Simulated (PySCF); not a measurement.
# What different calculations give for C2H6BF3O (SMILES COC.FB(F)F)

**Molecular properties.** Dipole moment: 5.37 D (HF/def2-TZVP, PySCF) [1]. Dipole moment: 4.99 D (PBE/def2-TZVP, PySCF) [1]. Highest occupied level: -13.69 eV (HF/def2-TZVP, PySCF) [1]. Highest occupied level: -7.83 eV (PBE/def2-TZVP, PySCF) [1]. Mean static polarisability: 41.4 bohr³ (HF/def2-TZVP, PySCF) [1]. Mean static polarisability: 47.5 bohr³ (PBE/def2-TZVP, PySCF) [1]. Orbital gap: 17.04 eV (HF/def2-TZVP, PySCF) [1]. Orbital gap: 7.65 eV (PBE/def2-TZVP, PySCF) [1].

[1] gas phase, adduct of BF3 with dimethyl ether, bound through a B–O contact; geometry PBE-D3(BJ)/def2-SVP.

Each value carries the errors of the level beside it; levels differ from row to row.
